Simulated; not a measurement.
Cs:
```yaml
crystal:
  lattice:
    - [-3.00578, 3.00578, 3.00578]
    - [3.00578, -3.00578, 3.00578]
    - [3.00578, 3.00578, -3.00578]
  atoms:
    - { symbol: Cs, position: [0.00000, 0.00000, 0.00000] }
```

Relaxed with PBEsol. Special points in fractions of this cell's reciprocal vectors: Γ (0.000, 0.000, 0.000); H (0.500, -0.500, 0.500); N (0.000, 0.000, 0.500); P (0.250, 0.250, 0.250).

### Question
List the band energies nearest the Fermi level at these points for DFT-PBEsol with PAW potentials.

### Answer
In eV from the Fermi level; about four levels below and three above (degenerate sets whole), none deeper than 8.9 eV; points with the same levels are listed once.

```json
[
 {"k": "Γ", "below": "-1.75", "above": "2.53 2.53 2.53"},
 {"k": "H", "below": "–", "above": "0.61 0.61 3.12 3.12 3.12"},
 {"k": "N", "below": "–", "above": "0.01 0.93 1.64"},
 {"k": "P", "below": "–", "above": "1.00 1.00 1.00"}
]
```

Space group Im-3m (bcc (W type)). The cell was relaxed with PBEsol under the symmetry of its start. Spin–orbit coupling is left out wherever it is not named.

Potentials: the earlier of the program's two PAW sets. The files were generated under PBE; for other functionals the program regenerates the frozen cores, and for LDA and PBEsol the local potential too.
